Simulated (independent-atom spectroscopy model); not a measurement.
# X-ray reflectivity of Cr / MoS₂ / SrTiO₃

Simulated: specular X-ray reflectivity by Parratt recursion with Névot-Croce roughness and Henke factors; no beam divergence or background; θ is the grazing angle of incidence, not 2θ. Photon energy 6930.3 eV; layers from the top.

| layer | density (g/cm³) | thickness (nm) | roughness of its top (nm) |
| --- | --- | --- | --- |
| Cr | 6.27 | 10.3 | 0.16 |
| MoS₂ | 4.54 | 11.4 | 0.61 |
| SrTiO₃ | 5.12 | substrate | 0.24 |

(θ (°), log₁₀ R): (0.100, -0.03), (0.150, -0.05), (0.200, -0.07), (0.250, -0.09), (0.300, -0.14), (0.350, -0.25), (0.400, -0.49), (0.450, -0.74), (0.500, -1.11), (0.550, -1.45), (0.600, -1.75), (0.650, -2.08), (0.700, -2.21), (0.750, -2.14), (0.800, -2.15), (0.850, -2.28), (0.900, -2.45), (0.950, -2.60), (1.000, -2.74), (1.050, -2.94), (1.100, -3.15), (1.150, -3.14), (1.200, -3.04), (1.250, -3.04), (1.300, -3.14), (1.350, -3.25), (1.400, -3.32), (1.450, -3.40), (1.500, -3.56), (1.550, -3.74), (1.600, -3.77), (1.650, -3.69), (1.700, -3.67), (1.750, -3.73), (1.800, -3.82), (1.850, -3.85), (1.900, -3.88), (1.950, -3.98), (2.000, -4.15), (2.050, -4.23), (2.100, -4.18), (2.150, -4.15), (2.200, -4.20), (2.250, -4.28), (2.300, -4.30), (2.350, -4.30), (2.400, -4.34), (2.450, -4.47), (2.500, -4.58), (2.550, -4.58)

The reflectivity stays below one half from 0.4° on. Away from its ends the grid shows 4 minima deeper than 0.02 in log₁₀ R, and log₁₀ R is -4.6 at 2.55°.
